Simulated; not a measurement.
## Na₂CdO₂ (P-1) at 2 levels of theory

One geometry, relaxed with PBE; plane waves with PAW potentials, scalar-relativistic. No spin polarisation. Gaps are the least over mesh and band path; pressure is positive in compression, and isn't given for hybrids.

```cif
data_structure
_symmetry_space_group_name_H-M 'P-1'
_symmetry_Int_Tables_number 2
_cell_length_a 3.4857
_cell_length_b 3.8653
_cell_length_c 6.2690
_cell_angle_alpha 77.862
_cell_angle_beta 83.152
_cell_angle_gamma 72.249
_cell_volume 78.51
loop_
_atom_site_label
_atom_site_type_symbol
_atom_site_symmetry_multiplicity
_atom_site_Wyckoff_symbol
_atom_site_fract_x
_atom_site_fract_y
_atom_site_fract_z
_atom_site_occupancy
Na1 Na 2 i 0.32418 0.33651 0.35269 1
Cd1 Cd 1 a 0.00000 0.00000 0.00000 1
O1 O 2 i 0.31386 0.23823 0.74364 1
```

```tsv
level	cutoff (eV)	k mesh	gap (eV)	pressure (GPa)
PBE	420	8×8×6	1.36	0.0
```

Problem. What comes out on the same cell with HSE06?

Solution.
| level | cutoff (eV) | k mesh | gap (eV) | pressure (GPa) |
| --- | --- | --- | --- | --- |
| HSE06 | 420 | 6×6×4 | 2.64 | - |

It was reached by relaxing an invented guess, and it needn't be the stable form of this composition.

Wall times with 5 atoms in the input, where recorded: PBE single point, 73 s; PBE cell relaxation, 2.7 min; HSE06 single point, 8.7 min. They ran on one thread of Intel Xeon 6975P-C (Granite Rapids). Each time covers all that its run computed. The hosts were shared with other jobs. The program was a development build.
